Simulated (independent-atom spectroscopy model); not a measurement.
**X-ray reflectivity of NbN / IrO₂ / Al₂O₃**

Simulated: specular X-ray reflectivity by Parratt recursion with Névot-Croce roughness and Henke factors; no beam divergence or background; θ is the grazing angle of incidence, not 2θ. Photon energy 8047.8 eV; layers from the top.

| layer | density (g/cm³) | thickness (nm) | roughness of its top (nm) |
| --- | --- | --- | --- |
| NbN | 7.95 | 32.4 | 0.45 |
| IrO₂ | 9.95 | 3.8 | 0.78 |
| Al₂O₃ | 3.95 | substrate | 1 |

```tsv
θ (°)	log₁₀ R
0.08	-0.01
0.11	-0.01
0.14	-0.02
0.17	-0.02
0.2	-0.03
0.23	-0.03
0.26	-0.04
0.29	-0.05
0.32	-0.07
0.35	-0.10
0.38	-0.19
0.41	-0.69
0.44	-0.85
0.47	-1.19
0.5	-1.08
0.53	-1.91
0.56	-1.45
0.59	-1.52
0.62	-2.31
0.65	-1.89
0.68	-1.79
0.71	-2.34
0.74	-2.48
0.77	-2.11
0.8	-2.31
0.83	-2.88
0.86	-2.59
0.89	-2.46
0.92	-2.77
0.95	-3.07
0.98	-2.81
1.01	-2.82
1.04	-3.12
1.07	-3.21
1.1	-3.07
1.13	-3.15
1.16	-3.38
1.19	-3.37
1.22	-3.32
1.25	-3.46
```

The reflectivity stays below one half from 0.41° on. Away from its ends the grid shows 8 minima deeper than 0.02 in log₁₀ R, and log₁₀ R is -3.5 at 1.25°.
